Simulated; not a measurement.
Values for one crystal, relaxed and computed with an electronic-structure code at the r²SCAN level (PAW); other levels are named.

* **Volume per atom**: 15.51 Å³
* **Electronic character**: metallic (no gap)
* **Formation energy from the elements (no fitted shifts)**: -0.55 eV/atom
* **Density of states at the Fermi level**: 0.46 states/eV per atom (mean over ±0.08 eV)

**Question.** Which compound is it?
A. YZnGe, P6_3/mmc (Y on 2b, Y on 2a, Zn on 4f, Ge on 4f)
B. LaSi2Au2, I4/mmm (La on 2a, Si on 4e, Au on 4d)
C. YCo2Ge2, I4/mmm (Y on 2a, Co on 4d, Ge on 4e)
D. Ni5Ge3, C2/c (Pearson symbol mS32)

**Answer.** C, YCo2Ge2, I4/mmm (Y on 2a, Co on 4d, Ge on 4e)

The first step of the workflow began from a Materials Project structure, measured or hypothetical; the Crystallography Open Database copy checked does not list it. Whether it is the stable phase at ambient conditions was not checked. The cell was relaxed with r²SCAN under the symmetry of its start; its stability against distortions is not shown here. No spin polarisation was allowed. The references are the lowest solids computed at this level, not always the standard phases. Spin–orbit coupling is left out wherever it is not named.

Potentials: the earlier of the program's two PAW sets.
